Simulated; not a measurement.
## Regular-solution view of (Y,Sc) in the structure of Y

These are results of DFT PBE, scalar-relativistic, plane waves, PAW, not measurements. Run with 420 eV cutoff, 8×8×6 k-mesh, Gaussian smearing of 0.10 eV, no spin polarisation.

Reference structure (relaxed):

```xyz
6
Lattice="5.0632 2.5316 -2.5316 2.5316 5.0632 2.5316 5.0632 -2.5316 2.5316" Properties=species:S:1:pos:R:3 pbc="T T T"
Y     5.0632    0.0000    0.0000
Y     7.5947    2.5316    0.0000
Y     0.0000    0.0000    0.0000
Y     2.5316    2.5316    0.0000
Y     5.0632    5.0632    0.0000
Y     5.0632    2.5316    2.5316
```

Sc takes some of the 6 Y sites (atoms counted from 1 above); cell and atoms relax within the symmetry of each ordered start. Mixing energies are taken at zero smearing, per mixed site, over the two end members in this structure (Fm-3m (225); 32.45 and 24.61 Å³/atom), which needn't be the usual structure of either.


```
x(Sc) sites with Sc  ΔH (meV/site)
0.167              3           17.3
0.333            1 6           30.5
0.500          1 2 5           30.4
0.833      1 2 3 5 6           17.4
```

Question: Read these as a regular solution, ΔH = Ω x(1 − x). What Ω does each fraction give, and does one Ω describe them?

Answer:
```tsv
x(Sc)	x(1 − x)	Ω (meV)	ideal entropy (k_B/site)
0.167	0.1389	124	0.451
0.333	0.2222	137	0.637
0.500	0.2500	121	0.693
0.833	0.1389	125	0.451
```

A least-squares fit gives Ω = 127 meV. The values lie close, so the parabola is a fair summary.

Question: What does that say about mixing at finite temperature?

Answer: Ω > 0 means a miscibility gap at low temperature. With ideal entropy the free energy Ωx(1 − x) + k_BT[x ln x + (1 − x) ln(1 − x)] loses its double well at T_c = Ω/2k_B = 740 K. At 1000 K the spinodal, x(1 − x) = k_BT/2Ω, has no solution, so the solution is stable at all fractions. The end members differ by 8.8 % in mean lattice spacing, so strain energy is a likely large part of Ω. The estimate takes small ordered cells for a random alloy and leaves out vibrations, short-range order, melting and other structures, so it gives a scale, not a phase diagram.

Cost: 6 runs of about 13 core-minutes in all, on Intel Xeon Platinum 8375C (Ice Lake) (shared hosts).